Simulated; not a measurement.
A starting guess for C:

```yaml
crystal:
  lattice:
    - [0.00000, 4.79201, 4.79201]
    - [4.79201, 0.00000, 4.79201]
    - [4.79201, 4.79201, 0.00000]
  atoms:
    - { symbol: C, position: [0.00000, 0.00000, 0.00000] }
    - { symbol: C, position: [0.25000, 0.25000, 0.25000] }
    - { symbol: C, position: [0.08855, 0.08855, 0.08855] }
    - { symbol: C, position: [0.16145, 0.16145, 0.16145] }
    - { symbol: C, position: [0.73434, 0.08855, 0.08855] }
    - { symbol: C, position: [0.51566, 0.16145, 0.16145] }
    - { symbol: C, position: [0.08855, 0.73434, 0.08855] }
    - { symbol: C, position: [0.16145, 0.51566, 0.16145] }
    - { symbol: C, position: [0.08855, 0.08855, 0.73434] }
    - { symbol: C, position: [0.16145, 0.16145, 0.51566] }
```

### Question
What pressure and largest force component does the unnamed program at the PBE level (PAW) find here?

### Answer
1.0 GPa and 0.40 eV/Å.

### Question
Cell and atoms are relaxed under the start's symmetry. What changes?

### Answer
The volume grows by 1.6 % and the energy changes by -2 meV/atom; space group Fd-3m. Structure at the end of this first relaxation, on a 5×5×5 k-mesh:
```yaml
crystal:
  lattice:
    - [0.00000, 4.81701, 4.81701]
    - [4.81701, 0.00000, 4.81701]
    - [4.81701, 4.81701, 0.00000]
  atoms:
    - { symbol: C, position: [0.00000, 0.00000, 0.00000] }
    - { symbol: C, position: [0.25000, 0.25000, 0.25000] }
    - { symbol: C, position: [0.08881, 0.08881, 0.08881] }
    - { symbol: C, position: [0.16119, 0.16119, 0.16119] }
    - { symbol: C, position: [0.73356, 0.08881, 0.08881] }
    - { symbol: C, position: [0.51644, 0.16119, 0.16119] }
    - { symbol: C, position: [0.08881, 0.73356, 0.08881] }
    - { symbol: C, position: [0.16119, 0.51644, 0.16119] }
    - { symbol: C, position: [0.08881, 0.08881, 0.73356] }
    - { symbol: C, position: [0.16119, 0.16119, 0.51644] }
```

The start of the workflow was typed in or built on a structure type. It is a hypothetical carbon, not diamond itself: the diamond net with a C≡C unit put into each bond. The PBE relaxation kept the symmetry of its start; its stability against distortions is not shown here.

Potentials: the later of the program's two PAW sets.
